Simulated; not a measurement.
C$_{4}$H:
```
CELL_PARAMETERS angstrom
      2.51753     0.00000     0.00000
     -1.25876     2.18024     0.00000
      0.00000     0.00000    44.00000
ATOMIC_POSITIONS crystal
  C  0.00000 0.00000 0.42331
  C  0.33333 0.66667 0.43449
  C  0.33333 0.66667 0.47031
  C  0.00000 0.00000 0.48219
  C  0.00000 0.00000 0.51781
  C  0.33333 0.66667 0.52969
  C  0.33333 0.66667 0.56551
  C  0.00000 0.00000 0.57669
  H  0.00000 0.00000 0.39813
  H  0.00000 0.00000 0.60187
```
Free-standing layer in the xy plane with vacuum along z and no interaction between images.

In-plane strain on the PBE-relaxed layer, atoms relaxed; PBE (plane waves, PAW). Band edges on the k-mesh, from the upper vacuum level. Strained cells keep their symmetry and size, so buckling under compression is not allowed; words on stability below refer to the unstrained layer.

| strain x / y (%) | ΔE (meV/atom) | tension xx (N/m) | tension yy (N/m) | thickness (Å) | VBM (eV) | CBM (eV) |
|---|---|---|---|---|---|---|
| -4 / -4 | 64.8 | -51.63 | -51.63 | 8.98 | -2.99 | -1.03 |
| -2 / -2 | 15.4 | -23.52 | -23.52 | 8.97 | -3.21 | -0.95 |
| -1 / 0 | 1.7 | -10.24 | -0.81 | 8.97 | -3.31 | -0.90 |
| 0 / 0 | 0.0 | 0.00 | 0.00 | 8.96 | -3.39 | -0.89 |
| 1 / 0 | 1.7 | 9.61 | 0.76 | 8.96 | -3.39 | -0.87 |
| 2 / 2 | 14.0 | 19.49 | 19.49 | 8.96 | -3.52 | -0.83 |
| 4 / 4 | 53.2 | 35.47 | 35.47 | 8.95 | -3.62 | -0.79 |

Space group P-6m2 (hydrogen-terminated lonsdaleite (0001) sheet of 4 bilayers). The layer was typed in or built on a layer type; whether it exists free-standing was not checked. The cell was relaxed with PBE under the symmetry of its start; its stability against distortions is not shown here.

Potentials: the later of the program's two PAW sets.

Edges and masses are those of Kohn–Sham bands, whose gap is no quasiparticle gap.
